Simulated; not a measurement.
Cl (molecular I2 type, space group No. 64) under volume change, DFT-LDA with PAW potentials, shape and atoms relaxed at each volume.

| V (Å³/atom) | E − E(relaxed) (meV/atom) | P (GPa) | gap on the k-mesh (eV) |
|---|---|---|---|
| 20.370 | ? | ? | ? |
| 21.042 | 5.1 | 1.33 | 1.82 |
| 21.713 | ? | ? | ? |
| 22.385 | 0.0 | 0.00 | 1.86 |
| 23.057 | 1.0 | -0.45 | 1.88 |
| 23.728 | 3.6 | -0.77 | 1.88 |
| 24.400 | 7.3 | -1.00 | 1.89 |

Question: Some entries are withheld; supply them.

Answer: 
- 20.370, E − E(relaxed) (meV/atom): 12.5
- 20.370, P (GPa): 2.28
- 20.370, gap on the k-mesh (eV): 1.81
- 21.713, E − E(relaxed) (meV/atom): 1.2
- 21.713, P (GPa): 0.59
- 21.713, gap on the k-mesh (eV): 1.84

Question: What does a third-order Birch–Murnaghan fit give for V₀, B₀ and B′?

Answer: V₀ = 22.39 Å³/atom, B₀ = 16.7 GPa, B′ = 8.0.

Space group Cmce (molecular I2 type). The LDA relaxation kept the symmetry of its start. The substance is a gas or liquid at ambient conditions; this is its low-temperature solid. The volume lies over 15 % below that of the usual cell of this phase: another minimum, or an error of the functional. A crystal of weakly bound molecules computed without a dispersion correction: the cell and the soft elastic constants depend strongly on that.

Potentials: the later of the program's two PAW sets.
